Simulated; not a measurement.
GaMo3N (anti-perovskite, Pm-3m) at seven volumes, the unnamed program at the PBEsol level (PAW), scaled uniformly. One row is withheld.

| V (Å³/atom) | P (GPa) |
|---|---|
| 12.199 | 30.78 |
| 12.601 | ? |
| 13.003 | 8.65 |
| 13.406 | 0.01 |
| 13.808 | -7.32 |
| 14.210 | -13.54 |
| 14.612 | -18.81 |

Task: Fit the shown pressures and predict the withheld one.

Result: Third-order Birch–Murnaghan: P = (3/2)B₀(x^(7/2) − x^(5/2))[1 + (3/4)(B′ − 4)(x − 1)] with x = (V₀/V)^(2/3). Least squares on the six rows gives V₀ = 13.406 Å³/atom, B₀ = 264.4 GPa, B′ = 4.44. At V = 12.601, x = 1.0421 and P = 18.79 GPa. The run itself gave 18.81 GPa.

The start of the workflow was typed in or built on a structure type; neither database checked (COD, Materials Project) lists it. Its standing as an ambient phase is unchecked. The PBEsol relaxation kept the symmetry of its start; phonons show weakly imaginary modes. The workflow began spin-polarised and lost its moments.

Potentials: the earlier of the program's two PAW sets. The files were generated under PBE; for other functionals the program regenerates the frozen cores, and for LDA and PBEsol the local potential too.
